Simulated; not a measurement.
Ca3NF, settings compared

Launch command:

```bash
dft run input.yaml --threads 1 --pin off --max-ram 2560MiB --backend cpu --events-out ev --progress --plain --runs-dir out
```

input.yaml:

```yaml
crystal:
  lattice:
    - [4.637762, 0.0, 0.0]
    - [0.0, 4.637762, 0.0]
    - [0.0, 0.0, 4.637762]
  atoms:
    - { symbol: Ca, position: [0.0, 0.5, 0.5] }
    - { symbol: Ca, position: [0.5, 0.0, 0.5] }
    - { symbol: Ca, position: [0.5, 0.5, 0.0] }
    - { symbol: "N", position: [0.5, 0.5, 0.5] }
    - { symbol: F, position: [0.0, 0.0, 0.0] }
  symmetry: { tolerance: 0.0003 }
kpoints:
  mp_grid: { grid: [4, 4, 4], shift: [0, 0, 0] }
magnetization:
  spin_polarized: false
scf:
  occupations: { method: fermi_dirac }
hamiltonian:
  pseudopotentials: { kind: paw }
  xc: r2scan
basis:
  ecutwfc: 500
output:
  forces: true
  stress: true
  eigenvalues: true
```

Origin of the cell: a known structure type with other elements, at an estimated volume, so it need not be a known compound.

The smearing width isn't typed, so it takes its default of 0.1 eV.

Output of this run (shortened):

```
SCF iter   1: F=—  HF=-6661.643868 eV  Δρ=9.44e-3  dr2=1.34e-1  dr2_τ=1.44e-1  defer=1
SCF iter   2: F=—  HF=-6661.852353 eV  Δρ=4.53e-3  dr2=2.45e-2  dr2_τ=1.86e-3  defer=3
SCF iter   3: F=—  HF=-6661.848914 eV  Δρ=1.92e-3  dr2=2.63e-3  dr2_τ=2.00e-4  defer=3
SCF iter   4: F=—  HF=-6661.849098 eV  Δρ=1.33e-3  dr2=1.38e-3  dr2_τ=1.15e-4  defer=3
SCF iter   5: F=—  HF=-6661.848831 eV  Δρ=2.76e-4  dr2=8.46e-5  dr2_τ=4.65e-6  defer=3
SCF iter   6: F=—  HF=-6661.848859 eV  Δρ=1.35e-4  dr2=2.09e-5  dr2_τ=1.04e-6  defer=3
SCF iter   7: F=—  HF=-6661.848863 eV  Δρ=2.62e-5  dr2=8.32e-7  dr2_τ=1.02e-7  defer=3
SCF iter   8: F=-6661.848863 eV  HF=-6661.848863 eV  Δρ=7.54e-6  dr2=7.08e-8  dr2_τ=2.92e-9
SCF 1 converged in 8 iterations: F = -6661.848863 eV  dr2 = 7.08e-8
SCF converged after 8 iterations
Free energy (F): -6661.848863 eV
Harris-Foulkes:  -6661.848863 eV  (|F-HF|=4.38e-8)
Internal energy: -6661.754546 eV  (E = F + TS)
E sigma→0 (E₀):  -6661.801705 eV
Entropy (-TS):   -0.094317 eV (-18.863 meV/atom)
Fermi energy:    8.697981 eV
--- Per-component energies (eV) ---
  E_band       = -461.293415
  E_kinetic    = 1179.504071
  E_local      = -3006.957286  (includes V_loc(G=0)·N_el)
  E_nonlocal   = 308.318139
  E_hartree    = 1033.206369
  E_xc         = -551.196727
  E_vxc        = -785.996178  (∫ρ·V_xc dr)
  E_paw        = -2922.303764  (= ΣΔE_a)
  E_vpaw       = -271.463860  (= ΣTr[D̂ρ^β])
  E_aug_tail   = 0.001053  (compensation charges beyond the density's cutoff)
  E_vtau       = 48.887224  (kinetic-family band-sum trace: ∫τ·v_τ [+ j·A + Jᵃ·Aᵃ] dr)
  E_ewald      = -2701.603448
  E_core_change = -0.722952  (= ΣΔE_core)
  E_smearing   = -0.094317  (= −TS)
  Σ components = -6661.848863   (vs F -6661.848863, Δ=0.00e0)
--- Forces (eV/Å), atoms counted from 1 ---
  atom   1  Ca     0.000000    -0.000000    -0.000000
  atom   2  Ca     0.000000    -0.000000    -0.000000
  atom   3  Ca     0.000000    -0.000000    -0.000000
  atom   4  N      0.000000    -0.000000    -0.000000
  atom   5  F     -0.000000    -0.000000    -0.000000
  max |Σ_I F_I| component: 0.0 eV/Å
--- Stress (GPa, compression-positive) ---
        7.207949       0.000000       0.000000
       -0.000000       7.207949       0.000000
        0.000000      -0.000000       7.207949
  P = ⅓ Tr σ = 7.2079 GPa (72.079 kbar)
```

The same input was run again with these changes:

1. `crystal.symmetry` { tolerance: 0.0003 } → { detect: false }
2. `scf.mixing.preconditioner` default → none; `hamiltonian.dispersion` default → d4
3. `hamiltonian.xc` r2scan → pbesol; `scf.occupations.method` fermi_dirac → tetrahedron
4. `scf.mixing` default → { algorithm: anderson, beta: 1.0, ndim: 1, preconditioner: none }; `scf.max_iter` default → 50

```csv
run,end,SCF iterations,P (GPa),max force component (eV/Å),moment (μB),ΔE(σ→0) (meV/atom)
base,converged,8,7.21,0.000,–,0
1,converged,8,7.21,0.000,–,0.00
2,converged,8,6.84,0.000,–,–
3,converged,8,5.60,0.000,–,–
4,SCF not converged,50,–,–,–,–
```

Energies are compared only where functional, datasets, charge and starting cell are the same.


Run 3: forces and stress under tetrahedra may miss the slope of the energy.

The base run ran for 7 s on 1 thread of Intel(R) Xeon(R) Platinum 8259CL CPU @ 2.50GHz (Skylake/Cascade Lake), with other jobs on the host, peak memory 0.56 GiB, from the program's own first density.
